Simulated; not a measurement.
Input file for the program:

Input:
```yaml
crystal:
  lattice:
    - [0.0, 2.6630642889, 2.6630642889]
    - [2.6630642889, 0.0, 2.6630642889]
    - [2.6630642889, 2.6630642889, 0.0]
  atoms:
    - { symbol: Ca, position: [0.0, 0.0, 0.0] }
    - { symbol: F, position: [0.75, 0.75, 0.75] }
    - { symbol: F, position: [0.25, 0.25, 0.25] }
kpoints:
  mp_grid: { grid: [9, 9, 9] }
  band_path:
    path:
      - [[0.0, 0.0, 0.0], [0.5, 0.0, 0.5], [0.625, 0.25, 0.625]]  # Γ-X-U
      - [[0.375, 0.375, 0.75], [0.0, 0.0, 0.0], [0.5, 0.5, 0.5], [0.5, 0.25, 0.75], [0.5, 0.0, 0.5]]  # K-Γ-L-W-X
      - [VBM, CBM]
    npoints: 18
basis: { xc_grid: 2 }
hamiltonian:
  xc: lda
  pseudopotentials: { kind: paw }
scf:
  n_extra_bands: 8
  convergence: { dr2_threshold: 0.0000000001 }
  occupations: { method: fixed }
checkpoint: { write: static.run }
output:
  forces: true
  stress: true
  eigenvalues: true
  cutoff_correction: 700 eV
  dos:
    e_range: [-15.0, 12.0]
    de: 0.05
    nscf_kmesh: { grid: [14, 14, 14] }
    projected: { site_lists: { cell: [Ca, F] } }
```

Output (shortened):

```
Pseudopotential: Ca, paw, valence charge 10
Pseudopotential: F, paw, valence charge 7
Functional definition: SPW92
Crystal: 3 atoms, lattice volume = 37.772 Å³
Basis set: ecut = 420 eV, 725 PW (Γ), exchange–correlation on 54×54×54 points (8 copies of the dense FFT grid, shifted against one another)
Bands: 20, of which v1, the nominal top of the filled ones, is band 12 counted from 1 (11 counted from 0)
Symmetry: 48 space group operations
Space group: Fm-3m (ITA 225), of the structure as read, at distance tolerance 3.4e-5 Å
k-points: 35 of 729
SCF iter   1: F=—  HF=-3366.688628 eV  |F-HF|=—  |Δ(HF+E_count)|=         —  Δρ=1.94e-2  dr2=9.98e-2  ethr=1.77e-3  ⟨swp⟩=4.7  Hψ=3483  notcnv=0  defer=138
preconditioner: auto → none
SCF iter   2: F=—  HF=-3366.661387 eV  |F-HF|=—  |Δ(HF+E_count)|=   2.72e-2  Δρ=9.67e-3  dr2=1.62e-2  ethr=4.16e-4  ⟨swp⟩=2.0  Hψ=1395  notcnv=0  defer=203
SCF iter   3: F=—  HF=-3366.656147 eV  |F-HF|=—  |Δ(HF+E_count)|=   5.24e-3  Δρ=2.02e-3  dr2=8.13e-4  ethr=6.75e-5  ⟨swp⟩=2.0  Hψ=965  notcnv=0  defer=202
SCF iter   4: F=—  HF=-3366.655909 eV  |F-HF|=—  |Δ(HF+E_count)|=   2.38e-4  Δρ=5.29e-4  dr2=3.03e-5  ethr=3.39e-6  ⟨swp⟩=2.6  Hψ=982  notcnv=0  defer=206
SCF iter   5: F=—  HF=-3366.655897 eV  |F-HF|=—  |Δ(HF+E_count)|=   1.16e-5  Δρ=3.49e-5  dr2=1.49e-7  ethr=1.26e-7  ⟨swp⟩=2.8  Hψ=1008  notcnv=0  defer=114
SCF iter   6: F=—  HF=-3366.655900 eV  |F-HF|=—  |Δ(HF+E_count)|=   2.48e-6  Δρ=2.57e-6  dr2=1.76e-9  ethr=6.19e-10  ⟨swp⟩=2.5  Hψ=1047  notcnv=0  defer=68
SCF iter   7: F=-3366.655900 eV  HF=-3366.655900 eV  |F-HF|=1.73e-11  |Δ(HF+E_count)|=  2.71e-10  Δρ=2.66e-7  dr2=2.19e-11  ethr=1.00e-12  ⟨swp⟩=10.9  Hψ=4110  notcnv=0
SCF 1 converged in 7 iterations: F = -3366.655900 eV  dr2 = 2.19e-11
NSCF: frozen V_eff on 16 k-points
NSCF: frozen V_eff on 16 k-points
NSCF: frozen V_eff on 16 k-points
NSCF: frozen V_eff on 12 k-points
NSCF: frozen V_eff on 6 k-points
NSCF: frozen V_eff on 5 k-points
NSCF: frozen V_eff on 5 k-points
NSCF: frozen V_eff on 5 k-points
NSCF: frozen V_eff on 2 k-points
NSCF: frozen V_eff on 129 k-points
NSCF: frozen V_eff on 104 k-points
SCF converged after 7 iterations
Free energy (F): -3366.655900 eV
Harris-Foulkes:  -3366.655900 eV  (|F-HF|=1.73e-11)
Internal energy: -3366.655900 eV  (E = F + TS)
E sigma→0 (E₀):  -3366.655900 eV
Estimated correction to a cutoff of 700 eV: -0.015905 eV
Fermi energy:    3.632724 eV
--- Per-component energies (eV) ---
  E_band       = -173.930914
  E_kinetic    = 691.835487
  E_local      = -1725.630506  (includes V_loc(G=0)·N_el)
  E_nonlocal   = 218.433376
  E_hartree    = 608.391537
  E_xc         = -293.504820
  E_vxc        = -374.962974  (∫ρ·V_xc dr)
  E_paw        = -1191.635997  (= ΣΔE_a)
  E_vpaw       = -200.393378  (= ΣTr[D̂ρ^β])
  E_aug_tail   = 0.004083  (compensation charges beyond the density's cutoff)
  E_ewald      = -1675.058728
  E_core_change = 0.509669  (= ΣΔE_core)
  E_smearing   =  0.000000  (= −TS)
  E_closure    = 0.000000  (closes the sum)
  Σ components = -3366.655900   (vs F -3366.655900, Δ=0.00e0)
  [band-id]    e_kinetic+e_local+e_nonlocal+2·e_hartree+e_vxc+e_vpaw+e_augmentation_tail = -173.930840   (vs E_band -173.930914, Δ=7.46e-5)
--- Forces (eV/Å), atoms counted from 1 ---
  atom   1  Ca     0.00000000     0.00000000     0.00000000
  atom   2  F      0.00000000     0.00000000     0.00000000
  atom   3  F      0.00000000     0.00000000     0.00000000
  max |Σ_I F_I| component: 4.63e-18 eV/Å
--- Stress (GPa, compression-positive) ---
       -0.012886       0.000000       0.000000
        0.000000      -0.012886       0.000000
        0.000000       0.000000      -0.012886
  P = ⅓ Tr σ = -0.0129 GPa (-0.129 kbar)
--- Band table (eV; the first three rows and the last of 35) ---
  k-point 0: bands = ["-31.5186", "-16.0818", "-15.1435", "-12.7033", "-12.7033", "-12.7033", "1.2402", "1.2402", "1.2402", "3.3824", "3.3824", "3.3824", "11.0342", "12.9766", "12.9766", "15.4559", "15.4559", "15.4559", "20.7784", "20.7784"]
  k-point 1: bands = ["-31.5122", "-16.1265", "-15.1835", "-12.7106", "-12.7106", "-12.6342", "1.3054", "1.3054", "1.3665", "3.2165", "3.3168", "3.3168", "11.3700", "13.0100", "13.0100", "15.3160", "15.4156", "15.4156", "20.2171", "21.0735"]
  k-point 2: bands = ["-31.4959", "-16.2140", "-15.3141", "-12.7292", "-12.7292", "-12.4513", "1.4793", "1.4793", "1.6791", "2.8478", "3.1483", "3.1483", "12.1588", "13.0920", "13.0920", "15.0546", "15.3144", "15.3144", "19.1291", "21.8852"]
  k-point 34: bands = ["-31.4463", "-16.1894", "-16.0009", "-12.8561", "-12.3708", "-12.2013", "1.1332", "1.3480", "2.3749", "2.6223", "3.3230", "3.4956", "12.1057", "13.6557", "13.9251", "14.0868", "15.0289", "17.9162", "19.5306", "20.2181"]
```

Cost: about 6 core-seconds (a rough figure) on shared cores.

The cell was relaxed with LDA under the symmetry of its start.

Potentials: the later of the program's two PAW sets.

The program is a plane-wave DFT code.
